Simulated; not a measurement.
**PaBi, relaxed from a rocksalt start to space group R-3m (read at 0.02 Å)**

Level of theory: DFT, r²SCAN, scalar-relativistic, collinear spin; plane waves to 500 eV with PAW datasets, 10×10×5 k-mesh, Gaussian smearing of 0.05 eV. The datasets are the program's generated set soft_2.

```xyz
4
Lattice="0.0000 3.0210 3.0210 3.0210 0.0000 3.0210 6.7068 6.7068 -0.6648" Properties=species:S:1:pos:R:3 pbc="T T T"
Pa    3.1872    3.1872    2.8548
Bi    0.0000    0.0000    0.0000
Pa    6.5406    6.5406    2.5224
Bi    3.3534    3.3534   -0.3324
```

The cell was built from a prototype; rock salt is the usual structure of such lanthanide and actinide compounds.

Magnetic state: antiferromagnetic, site spin moments Pa 1.33, -1.33 μB.

Path: Γ–T–H2 | H0–L–Γ–S0 | S2–F–Γ, with Γ = (0.000, 0.000, 0.000), T = (0.000, 0.000, -1.000), H2 = (-0.272, 0.272, -1.000), H0 = (-0.456, 0.272, -0.456), L = (0.000, 0.500, 0.000), S0 = (-0.364, 0.364, 0.000), S2 = (-0.364, 0.272, -0.728), F = (-0.500, 0.000, -1.000) in reciprocal vectors of the calculation's cell.

The run's cell is 2 times the crystal's primitive cell, to hold the magnetic order, so the bands are folded: in its zone Γ = T, which the primitive cell's zone keeps apart.

Q: Is it a metal or an insulator, and if it has a gap, where are the band edges on this path?

A: A semimetal or zero-gap crystal: the filled and empty bands only touch or barely overlap.

Bands as a text map, energy in eV from the Fermi level (dashes), each leg drawn with the same width, + spin up, o spin down, # both:
```
  4.86 |##    ### # #     ## # ##  ## ### ##        #  ##   ###
  4.57 |   ##      # #  ##   ##  ##  #      ###   # ###   #    
  4.29 |         #  # ###  #######  #    # # #   #### #####  # 
  4.00 |  #  #  #    ###  #   ##     #      #  ##    ###   #   
  3.71 |             ########## #       #   ###### ####  #  #  
  3.43 |##    ###  ########## ###    #### ##########  ### ## ##
  3.14 | #    #  ########  ###   ##      # ###   #####  ## ##  
  2.86 |#      ## ####   ## ### ####  ### ### ### ##### #######
  2.57 | ###### ### ########  ######### ##########    ##### ## 
  2.29 |#############      ### ##    #######     ##### ########
  2.00 |          # #######   #######     # ######    #######  
  1.71 |#######################################################
  1.43 |#######################################################
  1.14 |   ##   ######################  ###################### 
  0.86 |############ ############# ############################
  0.57 |##    ##########  ####   ############ ########      ###
  0.29 |  ####   #####################   ####################  
  0.00 |--####-------------#########-------------#########-----
 -0.29 |################# #################### ################
 -0.57 |##    ####  ########      ########  ######          ###
 -0.86 |                    #    #                ##       #   
 -1.14 |##    ###            #        ###           ###  ##  ##
 -1.43 |# #  # ####           ####   #####             ########
 -1.71 |   ##   #  #         #### ####    #          ########  
 -2.00 | ######  ####       ##     ###   ###       ##        # 
 -2.29 |##    ##### ####   #     ## ###### ##    ###      #####
 -2.57 |  #  #    ### ###############     ## ##############    
 -2.86 |           # ############# #      # ############    #  
        Γ      T      HH       L       Γ       SS      F      Γ
```

Spin–orbit coupling, which matters for such heavy elements, is left out. The run wasn't fully tested for a lower electronic state. Site moments are of spin, integrated over atomic spheres.

Run time: the run behind this (4 atoms in its input, 2 SCF iterations) took 8.4 min (wall time) on 2 threads (processor not recorded). The program was a development build.
